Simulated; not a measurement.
K2NaInP2:
```cif
data_In4K8Na4P8
_chemical_formula_sum 'K8 Na4 In4 P8'
_space_group_name_H-M_alt 'Ibam'
_space_group_IT_number 72
_space_group_name_Hall '-I 2 2c'
_cell_length_a 6.63643
_cell_length_b 14.92602
_cell_length_c 6.63289
_cell_angle_alpha 90.000
_cell_angle_beta 90.000
_cell_angle_gamma 90.000
loop_
_atom_site_label
_atom_site_type_symbol
_atom_site_symmetry_multiplicity
_atom_site_Wyckoff_symbol
_atom_site_fract_x
_atom_site_fract_y
_atom_site_fract_z
_atom_site_occupancy
K1 K 8 j 0.26118 0.32353 0.00000 1
Na1 Na 4 a 0.00000 0.00000 0.25000 1
In1 In 4 b 0.00000 0.50000 0.25000 1
P1 P 8 j 0.28437 0.09867 0.00000 1
```
(The calculation used a cell of 12 atoms; values per cell refer to that cell.)

Relaxed at zero pressure with r²SCAN (plane waves, PAW).

Q: The volume is lowered by 9 % and shape and atoms relax at that volume. What pressure results, and how do the axes share the change?

A: 3.2 GPa; a -3.3 %, b -2.9 %, c -3.1 %; the energy rises by 22 meV/atom.

Q: The gap sampled on the k-mesh is 1.58 eV before. And after?

A: 1.93 eV.

Q: Give the new structure.

A: 
Space group Ibam (No. 72); a = 6.416 Å, b = 14.493 Å, c = 6.430 Å, α = β = γ = 90.00°

```json
[
 {"atom": "K", "site": "8j", "symmetry": "..m", "x": "0.2687", "y": "0.3229", "z": "0.0000"},
 {"atom": "Na", "site": "4a", "symmetry": "222", "x": "0.0000", "y": "0.0000", "z": "0.2500"},
 {"atom": "In", "site": "4b", "symmetry": "222", "x": "0.0000", "y": "0.5000", "z": "0.2500"},
 {"atom": "P", "site": "8j", "symmetry": "..m", "x": "0.2800", "y": "0.1026", "z": "0.0000"}
]
```

The phase is kept; no other phase was compared at this pressure.

The workflow started from a Materials Project entry (that database holds measured and hypothetical structures alike); the Crystallography Open Database files this formula in space group No. 72, but the cells were not matched. Whether it is the stable phase at ambient conditions was not checked. The r²SCAN relaxation kept the symmetry of its start; its stability against distortions is not shown here. Scalar-relativistic: spin–orbit coupling is off unless named, which matters more the heavier the elements.

Potentials: the later of the program's two PAW sets.
